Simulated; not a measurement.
## Ga2SnO2: balancing the decomposition

These are results of DFT PBE, scalar-relativistic, plane waves, PAW, not measurements. All cells share a 420 eV cutoff and Γ-centred k meshes spaced at most about 0.3 Å⁻¹ (about 0.25 or finer for metals, 2π included). No spin polarisation.

Energies over the elements count from the elements' standard structures at the same level (O₂ as a molecule), with no fitted energy shifts. The references include grey tin.

These are static total energies at zero pressure.

A trial structure of Ga2SnO2 (reached from: random cell; relaxed: space group P4/mmm (No. 123), a = 2.965 Å, c = 8.853 Å) has a formation energy of -0.817 eV/atom. At its composition the lowest mixture among the elements and 6 reference phases computed alike (others may be missing) consists of these:

```tsv
phase	source	ΔE_f (eV/atom)
Ga (solid)	element	-0.001
Sn (solid)	element	0.000
Ga2O3 (C2/m)	Materials Project	-1.823
```

The lowest database cell of Ga (-0.001) lies slightly below the reference, hence the non-zero entry.

**Question.** Write the balanced decomposition and find its energy per atom, per formula unit and per mole of formula units.

**Answer.** Balancing Ga, Sn and O gives 3 Ga2SnO2 → 2 Ga + 3 Sn + 2 Ga2O3. The left side holds 15 atoms, and the products take 2/15 (Ga), 3/15 (Sn) and 10/15 (Ga2O3) of them. The mixture therefore lies at 2/15 × (-0.001) + 3/15 × (0.000) + 10/15 × (-1.823) = -1.215 eV/atom. The reaction energy is -1.215 − (-0.817) = -0.398 eV/atom. Times 5 atoms that is -1.990 eV per Ga2SnO2, and times 96.485 it is -192 kJ per mole of Ga2SnO2. Decomposition is downhill, so the trial structure is unstable against this mixture.
